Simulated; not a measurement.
The cell whose phonons are given is a generated cell of Ge: the first start was made by placing the elements on the sites of a structure type, and the end was not matched to a known phase here, so it may be hypothetical. Known forms of Ge include space group No. 227.

Phonons of a relaxed structure of Ge by density-functional perturbation theory (low response-accuracy setting, no LO–TO term) at Γ and zone-boundary points with q components 0 or ½ of the primitive reciprocal vectors. Calculation: r2SCAN (plane waves to 500 eV, PAW, scalar-relativistic). Γ-centred k-mesh 20×20×20, Fermi–Dirac smearing 0.05 eV. The values are rounded to 5 cm⁻¹; in metals and narrow-gap cells they move by 10 % and more with mesh and smearing.

```yaml
crystal:
  lattice:
    - [-1.66931, 1.66931, 1.66931]
    - [1.66931, -1.66931, 1.66931]
    - [1.66931, 1.66931, -1.66931]
  atoms:
    - { symbol: Ge, position: [0.00000, 0.00000, 0.00000] }
```

Space group Im-3m (No. 229), bcc (W type).

| q | wavenumbers (cm⁻¹; i marks imaginary) |
|---|---|
| Γ | 0 (×3) |
| N (½, 0, 0) | 85i, 25i, 85 |
| H (½, ½, ½) | 90 (×3) |

It is dynamically unstable: imaginary modes at N (½, 0, 0) (85i cm⁻¹).

Following the mode at N (½, 0, 0): The pattern moves Ge by 1.00 (largest amplitude of each element, relative to the largest of all) and lowers the symmetry to Cmcm (No. 63) in a cell of 2 atoms. On relaxation it does not go back: it reaches P6/mmm (No. 191), AFLOW prototype A_hP1_191_a (A_f, as in Sn), 0.19 eV/atom below the parent; volume +0.4 %.

```cif
data_Ge
_chemical_formula_sum 'Ge1'
_space_group_name_H-M_alt 'P6/mmm'
_space_group_IT_number 191
_space_group_name_Hall '-P 6 2'
_cell_length_a 2.85426
_cell_length_b 2.85426
_cell_length_c 2.64737
_cell_angle_alpha 90.000
_cell_angle_beta 90.000
_cell_angle_gamma 120.000
loop_
_atom_site_label
_atom_site_type_symbol
_atom_site_symmetry_multiplicity
_atom_site_Wyckoff_symbol
_atom_site_fract_x
_atom_site_fract_y
_atom_site_fract_z
_atom_site_occupancy
Ge1 Ge 1 a 0.00000 0.00000 0.00000 1
```

No spin polarisation in the result.
